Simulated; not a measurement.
Rb₂MnF₅ in space group P4/mmm (No. 123; Rb on 2e, Mn on 1a, F on 1b, F on 4j) under volume change, r²SCAN in a plane-wave PAW code, shape and atoms relaxed at each volume.

```csv
V (Å³/atom),E − E(relaxed) (meV/atom),P (GPa),gap on the k-mesh (eV)
17.132,12.8,2.66,1.70
17.697,5.4,1.61,1.69
18.261,…,…,…
18.826,0.0,0.00,1.67
19.391,1.1,-0.60,1.66
19.956,4.2,-1.14,1.66
20.520,…,…,…
```

**Question.** Some entries are withheld; supply them.

**Answer.** 
- 18.261, E − E(relaxed) (meV/atom): 1.3
- 18.261, P (GPa): 0.74
- 18.261, gap on the k-mesh (eV): 1.69
- 20.520, E − E(relaxed) (meV/atom): 9.1
- 20.520, P (GPa): -1.59
- 20.520, gap on the k-mesh (eV): 1.66

**Question.** What does a third-order Birch–Murnaghan fit give for V₀, B₀ and B′?

**Answer.** V₀ = 18.83 Å³/atom, B₀ = 22.5 GPa, B′ = 4.7.

**Question.** How does the gap respond to pressure near equilibrium?

**Answer.** dE_g/d ln V ≈ -0.2 eV, so dE_g/dP = −(dE_g/d ln V)/B₀ ≈ 10 meV/GPa (for the gap sampled on this mesh).

The first step of the workflow began from a Materials Project structure, measured or hypothetical; the Crystallography Open Database copy checked does not list it. Its standing as an ambient phase is unchecked. The r²SCAN relaxation kept the symmetry of its start, as lowered by the spin order; whether a distortion lowers the energy is not shown. The final state is antiferromagnetic, chosen from 5 collinear starts compared on coarse meshes (ties went to the first, and starts can fall back to one state), not a proven ground state. Other orbital occupations within this spin state were not tried. No Hubbard U is applied. Scalar-relativistic: spin–orbit coupling is off unless named, which matters more the heavier the elements.

Potentials: the later of the program's two PAW sets.
